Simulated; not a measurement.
Data:

VOs:
```yaml
crystal:
  lattice:
    - [3.00930, 0.00000, 0.00000]
    - [0.00000, 3.00930, 0.00000]
    - [0.00000, 0.00000, 3.00930]
  atoms:
    - { symbol: V, position: [0.00000, 0.00000, 0.00000] }
    - { symbol: Os, position: [0.50000, 0.50000, 0.50000] }
```
The run is spin-polarised.

This is the r²SCAN-relaxed structure.

Question: All from r²SCAN (plane waves, PAW), unless another level is named. Estimate the magnetic order.

Answer: ferrimagnetic.

Space group Pm-3m (CsCl type). The first step of the workflow began from a Materials Project structure, measured or hypothetical; the Crystallography Open Database copy checked does not list it. With V and Os taken as one species the cell has the higher symmetry Im-3m, so it may be an ordered model of a mixed-site phase. Whether it is the stable phase at ambient conditions was not checked. The cell was relaxed with r²SCAN under the symmetry of its start, as lowered by the spin order; its stability against distortions is not shown here. The final state is ferrimagnetic, chosen from 4 collinear starts compared on coarse meshes (ties went to the first, and starts can fall back to one state), not a proven ground state. Other orbital occupations within this spin state were not tried. Spin–orbit coupling is left out wherever it is not named.

Potentials: the later of the program's two PAW sets.
